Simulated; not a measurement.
**Formation energy of RaMg (CrB-type structure)**

Method: PBE, scalar-relativistic; no spin polarisation; PAW, 600 eV, 8×8×8 k-mesh, Gaussian smearing of 0.05 eV; PAW files: the program's generated set soft_2.

The structure was built from a prototype; whether the compound forms in it isn't claimed.

It takes space group Cmcm (No. 63, orthorhombic). The conventional cell has a = 4.914 Å, b = 13.753 Å, c = 5.631 Å, α = 90.00°, β = 90.00°, γ = 90.00°. Around Ra (site symmetry m2m) lie 7 Mg at 3.78 to 4.01 Å. Around Mg (site symmetry m2m) lie 2 Mg at 3.26 Å. (Neighbours are counted to 15 % beyond the shortest distance.)

The elements were computed in their standard states with the same datasets, cutoff and functional (metals past bismuth relaxed, though not below 94.5 % of their measured volumes, the rest of the way estimated from pressure and bulk modulus). Absolute energies hang on the potentials; compare differences alone.

Energy of the relaxed cell (4 atoms, smearing extrapolated to zero): -34563.823 eV. Elements, in eV/atom: Ra -15358.192, Mg -1923.801.

**Question.** What is the formation energy?

**Answer.** [-34563.823 − (2 × -15358.192 + 2 × -1923.801)] / 4 = 0.04 eV/atom, or 4 kJ per mole of atoms.

The value is for 0 K, without zero-point energy. A positive value means that this structure is unstable even against the elements at this level.

Scalar-relativistic only: spin–orbit splittings of the heavy atoms' levels are missing.

The PBE single point behind this (4 atoms in its input) needed 2.9 min on 2 threads (processor not recorded). The program was a development build.
